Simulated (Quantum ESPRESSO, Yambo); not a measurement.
# Quasiparticle gap of ZnO at -1.5 % isotropic strain

```cif
data_OZn
_chemical_formula_sum 'O1 Zn1'
_space_group_name_H-M_alt 'P 1'
_space_group_IT_number 1
_cell_length_a 3.16431
_cell_length_b 3.16431
_cell_length_c 3.16431
_cell_angle_alpha 60.000
_cell_angle_beta 60.000
_cell_angle_gamma 60.000
loop_
_space_group_symop_operation_xyz
  'x, y, z'
loop_
_atom_site_label
_atom_site_type_symbol
_atom_site_fract_x
_atom_site_fract_y
_atom_site_fract_z
_atom_site_occupancy
O1 O 0.25000 0.25000 0.25000 1
Zn1 Zn 0.00000 0.00000 0.00000 1
```

The PBEsol cell relaxed from Materials Project entry mp-1986 was given an isotropic strain of -1.5 % on all lattice vectors, and the atoms were relaxed again.

Starting point: norm-conserving PBEsol (Quantum ESPRESSO, 84 Ry, no spin-orbit coupling). G0W0 in Yambo: 6×6×6 Γ-centred k mesh, bands 5 to 61 and a 10 Ry block in the screening, 61 bands in G with the Bruneval-Gonze terminator, plasmon pole fitted at 27.2 eV.

| Quantity | Result |
|---|---|
| PBEsol gap along the band path | 0.73 eV |
| PBEsol gap between the mesh's edge points (Γ → Γ) | 0.73 eV |
| G0W0 gap between the same points | 2.07 eV |

```tsv
k point	band	E PBEsol (eV)	E QP (eV)	shift (eV)	Z
Γ	VB	0.00	-0.93	-0.93	0.78
Γ	CB	0.73	1.14	0.41	0.83
L	VB	-0.88	-1.91	-1.03	0.78
L	CB	5.67	6.44	0.77	0.83
X	VB	-2.44	-3.64	-1.20	0.78
X	CB	5.16	5.70	0.54	0.84
```

Energies count from the PBEsol valence-band maximum.

Convergence of the G0W0 settings was not tested. Oxides, nitrides and fluorides with a shallow 3d shell are known to need far more bands and larger blocks.

This is not the ordinary phase of the substance.
